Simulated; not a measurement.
An input:

Input:
```yaml
crystal:
  lattice:
    - [1.8254402142, 1.0539183991, 9.9509275465]
    - [-1.8254402142, 1.0539183991, 9.9509275465]
    - [0.0, -2.1078367982, 9.9509275465]
  atoms:
    - { symbol: Ti, position: [0.6222660338, 0.6222660338, 0.6222660338] }
    - { symbol: Ti, position: [0.3777339662, 0.3777339662, 0.3777339662] }
    - { symbol: Te, position: [0.2283667763, 0.2283667763, 0.2283667763] }
    - { symbol: Te, position: [0.7716332237, 0.7716332237, 0.7716332237] }
    - { symbol: P, position: [0.0, 0.0, 0.0] }
kpoints:
  mp_grid: { grid: [13, 13, 13] }
  band_path:
    path:
      - [[0.0, 0.0, 0.0], [0.5, 0.5, 0.5], [0.825855159, 0.174144841, 0.5]]  # Γ-T-H_2
      - [[0.5, -0.174144841, 0.174144841], [0.5, 0.0, 0.0], [0.0, 0.0, 0.0], [0.3370724205, -0.3370724205, 0.0]]  # H_0-L-Γ-S_0
      - [[0.6629275795, 0.0, 0.3370724205], [0.5, 0.0, 0.5], [0.0, 0.0, 0.0]]  # S_2-F-Γ
    npoints: 16
hamiltonian:
  xc: r2scan
  pseudopotentials: { paw: { folder: ./paw }, kind: paw }
scf:
  n_extra_bands: 10
  convergence: { dr2_threshold: 0.0000000001 }
  occupations: { method: gaussian, width: 0.05 }
checkpoint: { write: metal.run }
output:
  forces: true
  stress: true
  eigenvalues: true
  cutoff_correction: 700 eV
  dos:
    e_range: [-15.0, 12.0]
    de: 0.05
    nscf_kmesh: { grid: [20, 20, 20] }
    projected: { site_lists: { cell: [P, Te, Ti] } }
```

Q: How many symmetry operations and irreducible k-points will the run report?

A: 12 operations, 231 of 2197 k-points.

Q: With a cutoff of 500 eV, how many plane waves at Γ?

A: 2953.

It took about 9 core-minutes (a rough figure) on shared server cores.

Space group R-3m. The first step of the workflow began from a Materials Project structure, measured or hypothetical; the Crystallography Open Database copy checked does not list it. Whether it is the stable phase at ambient conditions was not checked. The r²SCAN relaxation kept the symmetry of its start; its stability against distortions is not shown here. The run is not spin-polarised. A crystal of weakly bound layers computed without a dispersion correction: the cell and the soft elastic constants depend strongly on that. With an odd number of electrons in the cell and no spin polarisation, the count alone makes it a metal. Scalar-relativistic: spin–orbit coupling is off unless named, which matters more the heavier the elements.

Potentials: the earlier of the program's two PAW sets. The files were generated under PBE; for other functionals the program regenerates the frozen cores, and for LDA and PBEsol the local potential too.

The program is a plane-wave DFT code.
